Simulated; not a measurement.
# CdAg: stiffness from a series of strains

```xyz
2
Lattice="3.3300 0.0000 0.0000 0.0000 3.3300 0.0000 0.0000 0.0000 3.3300" Properties=species:S:1:pos:R:3 pbc="T T T"
Cd    1.6650    1.6650    1.6650
Ag    0.0000    0.0000    0.0000
```

Atoms are numbered in the order listed.

The cell is COD entry 9008796, as deposited and not checked against the literature; nothing was relaxed.

Level of theory: DFT, PBEsol, all-electron LAPW, scalar-relativistic.

Settings: a Γ-centred 12×12×12 k mesh, Fermi–Dirac smearing of 0.05 eV, basis error target 0.25 meV/atom, no spin polarisation.

The strain is applied along the Cartesian axes of the cell as listed (the other components stay zero). Fractional coordinates are held (clamped ions).

σ is the change of stress from the unstrained cell, whose pressure is -1.69 GPa (positive in compression); in σ tension is positive, so slopes are stress–strain coefficients at that pressure. In a metal the k mesh adds noise.

Only quantities that a quadratic follows smoothly over the whole series are listed; rougher ones are left out.

```
    εzz  σzz (GPa)  σxx (GPa)
-0.0200      -2.21      -1.68
 0.0000       0.00       0.00
 0.0100       0.97       0.77
 0.0200       1.79       1.52
```

Q: Fit the series and read off the stiffness at zero strain.

A: Least-squares fits y = p0 + p1 x + p2 x² to the rows give σzz (GPa): p1 = 100, p2 = -550; σxx (GPa): p1 = 79.9, p2 = -190. So C11 = 100 GPa and C12 = 80 GPa, which gives B = (C11 + 2 C12)/3 = 87 GPa.

Q: One run, at εzz = -0.0100, is withheld. Predict its row.

A: The fits give -1.05, -0.82; the run gave -1.13, -0.79.

Cost: 5 timed runs behind this (inputs of 2 atoms) took 51 to 76 s of wall time each (median 73 s), on one thread of Arm Neoverse V2 or Intel Xeon Platinum 8488C (Sapphire Rapids). Launch command: `dft run input.yaml --threads 1 --pin off --max-ram 3072MiB --backend cpu --events-out ev --progress --plain --runs-dir out`. The hosts were shared with other jobs. The program was a development build.
